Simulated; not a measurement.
YNbN3 (cubic perovskite, Pm-3m), the unnamed program at the PBEsol level (PAW), all energies at zero smearing, with the estimated change up to a 700 eV cutoff added, with one set of potentials and settings (totals compare only within such a set). Cell of 5 atoms (1 Y, 1 Nb, 3 N): -9430.139 eV.

| element | reference phase | E (eV/atom) |
|---|---|---|
| Y | P6_3/mmc, 2 atoms in the cell | -3795.0947 |
| Nb | Im-3m, 1 atoms in the cell | -4495.4840 |
| N | Pa-3, 8 atoms in the cell | -378.4910 |

Formation energy per atom, worked out: (-9430.139 − 1×(-3795.0947) − 1×(-4495.4840) − 3×(-378.4910))/5 = -0.817 eV/atom (-79 kJ per mol of atoms), at 0 K, without zero-point energy or fitted corrections.

The start of the workflow was typed in or built on a structure type; neither database checked (COD, Materials Project) lists it. Whether it is the stable phase at ambient conditions was not checked. Symmetry was held in the PBEsol relaxation. At this level the phase is dynamically unstable (imaginary phonons). The workflow began spin-polarised and lost its moments. The references are the lowest solids computed at this level, not always the standard phases (solids in place of the gases).

Potentials: the earlier of the program's two PAW sets. The files were generated under PBE; for other functionals the program regenerates the frozen cores, and for LDA and PBEsol the local potential too.
